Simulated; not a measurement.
A run. Input:

Input:
```yaml
crystal:
  lattice:
    - [4.9210463096, 0.0, 0.0]
    - [-2.4605231548, 4.2617511173, 0.0]
    - [0.0, 0.0, 5.4165719732]
  atoms:
    - { symbol: Si, position: [0.5310320053, 0.5310320053, 0.0] }
    - { symbol: Si, position: [0.4689679947, 0.0, 0.3333333333] }
    - { symbol: Si, position: [0.0, 0.4689679947, 0.6666666667] }
    - { symbol: O, position: [0.2690413786, 0.4132095509, 0.7845826177] }
    - { symbol: O, position: [0.5867904491, 0.8558318277, 0.1179159511] }
    - { symbol: O, position: [0.1441681723, 0.7309586214, 0.4512492844] }
    - { symbol: O, position: [0.4132095509, 0.2690413786, 0.2154173823] }
    - { symbol: O, position: [0.8558318277, 0.5867904491, 0.8820840489] }
    - { symbol: O, position: [0.7309586214, 0.1441681723, 0.5487507156] }
kpoints:
  mp_grid: { grid: [7, 7, 5] }
hamiltonian:
  xc: r2scan
  pseudopotentials: { paw: { folder: ./paw }, kind: paw }
scf:
  occupations: { method: gaussian, width: 0.01 }
relax:
  f_tol: 0.01
  max_steps: 60
  cell: { stress_tol: 0.015 }
output: { eigenvalues: true }
```

Output (shortened):

```
Pseudopotential: Si, paw, valence charge 4
Pseudopotential: O, paw, valence charge 6
Functional definition: r2SCAN
Crystal: 9 atoms, lattice volume = 113.598 Å³
Basis set: ecut = 500 eV, 2869 PW (Γ), exchange–correlation on 144×144×160 points (64 copies of the dense FFT grid, shifted against one another)
Bands: 33, of which v1, the nominal top of the filled ones, is band 24 counted from 1 (23 counted from 0)
Symmetry: 6 space group operations
Space group: P3121 (ITA 152), of the structure as read, at distance tolerance 4.8e-5 Å
k-points: 32 of 245 (time reversal used)
SCF iter   1: F=—  HF=-5343.922883 eV  |F-HF|=—  |Δ(HF+E_count)|=         —  Δρ=1.31e-1  dr2=1.77e1  dr2_τ=2.05e0  ethr=3.10e-3  ⟨swp⟩=7.2  Hψ=5551  notcnv=0
preconditioner: auto → Resta (q_TF=auto, 2.363 Å⁻¹)
SCF iter   2: F=—  HF=-5339.844568 eV  |F-HF|=—  |Δ(HF+E_count)|=    4.08e0  Δρ=4.39e-2  dr2=1.06e0  dr2_τ=3.64e-1  ethr=3.10e-3  ⟨swp⟩=3.7  Hψ=2679  notcnv=0  defer=79
SCF iter   3: F=—  HF=-5340.237240 eV  |F-HF|=—  |Δ(HF+E_count)|=   3.93e-1  Δρ=2.18e-2  dr2=2.88e-1  dr2_τ=2.14e-2  ethr=2.20e-3  ⟨swp⟩=2.7  Hψ=1224  notcnv=0  defer=79
SCF iter   4: F=—  HF=-5340.298550 eV  |F-HF|=—  |Δ(HF+E_count)|=   6.13e-2  Δρ=1.48e-3  dr2=1.45e-3  dr2_τ=2.18e-4  ethr=6.00e-4  ⟨swp⟩=4.0  Hψ=2140  notcnv=0  defer=79
SCF iter   5: F=—  HF=-5340.300088 eV  |F-HF|=—  |Δ(HF+E_count)|=   1.54e-3  Δρ=2.25e-4  dr2=6.26e-5  dr2_τ=7.72e-6  ethr=3.02e-6  ⟨swp⟩=2.9  Hψ=1860  notcnv=0  defer=79
SCF iter   6: F=—  HF=-5340.300157 eV  |F-HF|=—  |Δ(HF+E_count)|=   6.91e-5  Δρ=5.19e-5  dr2=2.75e-6  dr2_τ=3.19e-7  ethr=1.30e-7  ⟨swp⟩=2.3  Hψ=1900  notcnv=0  defer=79
SCF iter   7: F=-5340.300160 eV  HF=-5340.300160 eV  |F-HF|=4.33e-8  |Δ(HF+E_count)|=   2.62e-6  Δρ=6.69e-6  dr2=5.35e-8  dr2_τ=4.66e-9  ethr=2.08e-10  ⟨swp⟩=14.9  Hψ=7125  notcnv=0
SCF 1 converged in 7 iterations: F = -5340.300160 eV  dr2 = 5.35e-8
relax step   1: F+E_penalty+E_count = -5340.30016002 eV  Δ(F+E_penalty+E_count) = +0.000e0 eV  max|allowed force component| = 2.564e-3 eV/Å  Δτ_max = 0.0000 Å  P = +0.007 GPa  Ω = 113.598 Å³  (7 SCF iters, dr2 threshold 1.00e-7 eV, accepted)
Crystal: 9 atoms, lattice volume = 113.598 Å³
iter 1 solved again at ethr=1.53e-7 eV; its pass at ethr=3.10e-3 eV (dr2=7.35e-5 eV) is discarded
SCF iter   1: F=—  HF=-5340.300159 eV  |F-HF|=—  |Δ(HF+E_count)|=         —  Δρ=6.78e-6  dr2=5.44e-8  dr2_τ=4.98e-9  ethr=1.53e-7  ⟨swp⟩=4.7  Hψ=9726  notcnv=0
preconditioner: auto → Resta (q_TF=auto, 2.363 Å⁻¹)
SCF iter   2: F=—  HF=-5340.300160 eV  |F-HF|=—  |Δ(HF+E_count)|=   8.05e-7  Δρ=3.94e-6  dr2=2.14e-8  dr2_τ=9.59e-10  ethr=1.13e-10  ⟨swp⟩=3.1  Hψ=2339  notcnv=0
SCF iter   3: F=—  HF=-5340.300160 eV  |F-HF|=—  |Δ(HF+E_count)|=   2.25e-8  Δρ=1.46e-6  dr2=1.62e-9  dr2_τ=3.60e-10  ethr=4.46e-11  ⟨swp⟩=2.0  Hψ=1535  notcnv=0
SCF iter   4: F=—  HF=-5340.300160 eV  |F-HF|=—  |Δ(HF+E_count)|=  5.46e-11  Δρ=2.97e-7  dr2=1.23e-10  dr2_τ=2.48e-11  ethr=3.37e-12  ⟨swp⟩=2.0  Hψ=1632  notcnv=0
SCF iter   5: F=-5340.300160 eV  HF=-5340.300160 eV  |F-HF|=6.37e-12  |Δ(HF+E_count)|=  6.46e-11  Δρ=9.37e-8  dr2=6.38e-12  dr2_τ=7.23e-13  ethr=1.00e-12  ⟨swp⟩=6.3  Hψ=5484  notcnv=0
SCF 2 converged in 5 iterations: F = -5340.300160 eV  dr2 = 6.38e-12
relax step   2: F+E_penalty+E_count = -5340.30016002 eV  Δ(F+E_penalty+E_count) = -6.577e-9 eV  max|allowed force component| = 2.554e-3 eV/Å  Δτ_max = 0.0000 Å  P = +0.008 GPa  Ω = 113.598 Å³  stress off target by 1.40e-2 GPa  SCF on the basis re-selected at …
basis re-selected at this cell: Δ(F+E_penalty+E_count) = -6.577e-9 eV, ΔP = +0.001 GPa vs the last step
the relaxation is at rest under the 6 symmetry operations that the run kept from its start: a minimum is not shown …
SCF converged after 5 iterations
Stability not checked: this state was not tested for a lower state beside it, because too few of the mixer's solves of this state at the end of the SCF gave a …
Free energy (F): -5340.300160 eV
Harris-Foulkes:  -5340.300160 eV  (|F-HF|=6.37e-12)
Internal energy: -5340.300160 eV  (E = F + TS)
E sigma→0 (E₀):  -5340.300160 eV
Fermi energy:    5.307378 eV
--- Per-component energies (eV) ---
  E_band       = -243.259018
  E_kinetic    = 1175.342565
  E_local      = -2933.011868  (includes V_loc(G=0)·N_el)
  E_nonlocal   = 373.925542
  E_hartree    = 1076.881425
  E_xc         = -590.262098
  E_vxc        = -777.986758  (∫ρ·V_xc dr)
  E_paw        = -2550.673534  (= ΣΔE_a)
  E_vpaw       = -283.961650  (= ΣTr[D̂ρ^β])
  E_aug_tail   = 0.001723  (compensation charges beyond the density's cutoff)
  E_vtau       = 48.668592  (kinetic-family band-sum trace: ∫τ·v_τ [+ j·A + Jᵃ·Aᵃ] dr)
  E_ewald      = -1892.082969
  E_core_change = -0.420946  (= ΣΔE_core)
  E_smearing   =  0.000000  (= −TS)
  E_closure    = 0.000000  (closes the sum)
  Σ components = -5340.300160   (vs F -5340.300160, Δ=0.00e0)
  [band-id]    e_kinetic+e_local+e_nonlocal+2·e_hartree+e_vxc+e_vpaw+e_augmentation_tail+e_vtau = -243.259004   (vs E_band -243.259018, Δ=1.32e-5)
--- Forces (eV/Å), atoms counted from 1 ---
  atom   1  Si     0.00010010     0.00017337     0.00000000
  atom   2  Si    -0.00020020     0.00000000     0.00000000
  atom   3  Si     0.00010010    -0.00017337     0.00000000
  atom   4  O     -0.00017916    -0.00255389    -0.00178009
  atom   5  O      0.00230131     0.00112179    -0.00178009
  atom   6  O     -0.00212215     0.00143210    -0.00178009
  atom   7  O     -0.00212215    -0.00143210     0.00178009
  atom   8  O     -0.00017916     0.00255389     0.00178009
  atom   9  O      0.00230131    -0.00112179     0.00178009
  max |Σ_I F_I| component: 5.98e-17 eV/Å
--- Stress (GPa, compression-positive) ---
        0.004781       0.000000       0.000000
        0.000000       0.004781       0.000000
        0.000000       0.000000       0.014036
  P = ⅓ Tr σ = 0.0079 GPa (0.079 kbar)
--- Band table (eV; the first three rows and the last of 32) ---
  k-point 0: bands = ["-18.3478", "-16.8485", "-16.8485", "-16.2272", "-16.2015", "-16.2015", "-6.2676", "-6.2676", "-3.4578", "-3.4187", "-3.2504", "-3.2504", "-0.9530", "-0.9530", "-0.7186", "-0.4552", "0.5307", "0.5307", "0.5581", "0.9920", "0.9920", …
  k-point 1: bands = ["-18.2701", "-17.2805", "-16.4845", "-16.2268", "-16.2136", "-16.1882", "-6.9269", "-5.4487", "-3.6148", "-3.4955", "-3.4573", "-2.9419", "-1.0378", "-0.7624", "-0.6633", "-0.3234", "0.3466", "0.4499", "0.5283", "0.6195", "0.9740", …
  k-point 2: bands = ["-18.0455", "-17.7007", "-16.2729", "-16.2252", "-16.2214", "-16.1791", "-7.2954", "-4.6352", "-3.9935", "-3.6155", "-3.5858", "-2.6986", "-0.8794", "-0.6620", "-0.6124", "-0.1111", "0.0992", "0.1593", "0.3008", "0.5028", "0.8173", …
  k-point 31: bands = ["-17.7722", "-17.3108", "-16.9775", "-16.3088", "-16.2652", "-16.2385", "-6.0837", "-5.3818", "-4.5573", "-3.2780", "-3.0314", "-2.9830", "-1.2653", "-0.9484", "-0.6809", "-0.1004", "0.0676", "0.1597", "0.8619", "0.9455", "1.1154", …
--- Relaxed structure (1 steps of the walk, 1 accepted, 1 SCFs on fresh bases) ---
  F+E_penalty+E_count = -5340.30016002 eV   max|allowed force component| = 2.554e-3 eV/Å   (the final SCF, on the basis selected at the relaxed cell)
  cell:  # Å, volume = 113.5978 Å³
    - [4.921046309592343, 0.0, 0.0]
    - [-2.4605231547961717, 4.261751117306631, 0.0]
    - [0.0, 0.0, 5.4165719732]
  atoms:
    - { symbol: Si, position: [0.5310320053, 0.5310320053, 0.0] }
    - { symbol: Si, position: [0.4689679947, 0.0, 0.3333333333333333] }
    - { symbol: Si, position: [2.7755575615628914e-17, 0.46896799470000006, 0.6666666666666669] }
    - { symbol: O, position: [0.2690413786, 0.4132095509, 0.7845826177333335] }
    - { symbol: O, position: [0.5867904491, 0.8558318277000001, 0.11791595106666669] }
    - { symbol: O, position: [0.14416817229999998, 0.7309586214, 0.4512492844] }
    - { symbol: O, position: [0.41320955090000006, 0.2690413786, 0.2154173822666667] }
    - { symbol: O, position: [0.8558318277000001, 0.5867904491, 0.8820840489333335] }
    - { symbol: O, position: [0.7309586214000001, 0.1441681723, 0.5487507156] }
```

Cost: roughly 50 core-seconds on shared cores.

Space group P3_121. The r²SCAN relaxation kept the symmetry of its start.

Potentials: the earlier of the program's two PAW sets. The files were generated under PBE; for other functionals the program regenerates the frozen cores, and for LDA and PBEsol the local potential too.

The program is a plane-wave DFT code.
